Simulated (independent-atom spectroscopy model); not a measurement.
# BaYFe₄O₇: electron backscattering and penetration

Material: BaYFe₄O₇, density 4.973 g/cm³ (from a DFT-relaxed cell). Simulated by single-scattering Monte Carlo in a thick homogeneous target (6000 tracks per energy, so values carry statistical noise): Dirac partial-wave elastic cross sections of free atoms and continuous slowing down by the Joy-Luo formula, without straggling or secondary electrons. Tracks are followed down to 3 % of the beam energy or 100 eV, whichever is larger.

Beam tilt 0° from the normal.

```
beam (keV)  backscatter coefficient  mean exit energy / beam energy  depth holding 99 % of tracks (nm)  median deposition depth (nm)  radius holding 90 % of exits (nm)
         2                     0.29                            0.67                                 50                            15                                 24
         3                     0.29                            0.68                                 89                            28                                 45
        50                     0.30                            0.68                               8300                          2700                               4900
```

Run: 1.8 s of CPU time on 1 thread of Intel(R) Xeon(R) Processor @ 2.60GHz (shared host), peak memory 0.87 GiB.
